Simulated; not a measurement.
**PaNiSi (BaPtSb-type structure)**

Level of theory: DFT, PBEsol, scalar-relativistic, collinear spin; plane waves to 420 eV with PAW datasets, 10×10×8 k-mesh, Gaussian smearing of 0.05 eV. The datasets are the program's generated set soft_2.

```
CELL_PARAMETERS angstrom
3.99723 0.00000 0.00000
-1.99861 3.46170 0.00000
0.00000 0.00000 3.70510
ATOMIC_POSITIONS crystal
Pa 0.00000 0.00000 0.00000
Ni 0.66667 0.33333 0.50000
Si 0.33333 0.66667 0.50000
```

This is a trial structure made by placing the elements on a prototype's sites, so it needn't be the stable form.

The cell is relaxed to zero pressure at this level.

```
Space group                                           : P-6m2 (No. 187)
Volume                                                : 17.09 Å³/atom
Band gap                                              : zero (metallic)
Density of states at the Fermi level                  : 1.5 states/(eV·atom)
Magnetic state                                        : non-magnetic (the starting moments died out)
Site spin moments                                     : none
f electrons (orthogonalised atomic orbitals)          : Pa 1.62
Formation energy from the elements (0 K, uncorrected) : -0.73 eV/atom
```

The calculation's cell holds 35 valence electrons, an odd number. Without magnetic order each band takes two, so one stays part-filled and the crystal must be a metal. (Only strong correlation, outside this picture, could make a Mott insulator of it.)

For elements this heavy, spin–orbit coupling would shift levels and gaps; it isn't included here. The starting moments died out; a magnetic state reached from other starts isn't excluded.

Time and hardware: the run behind this (3 atoms in its input, 3 SCF iterations) took 29 s of wall time on 4 threads (processor not recorded). The command was `dft run input.yaml --threads 4 --pin off --max-ram 4096MiB --backend cpu --events-out ev --progress --plain --runs-dir out`. The program was a development build.
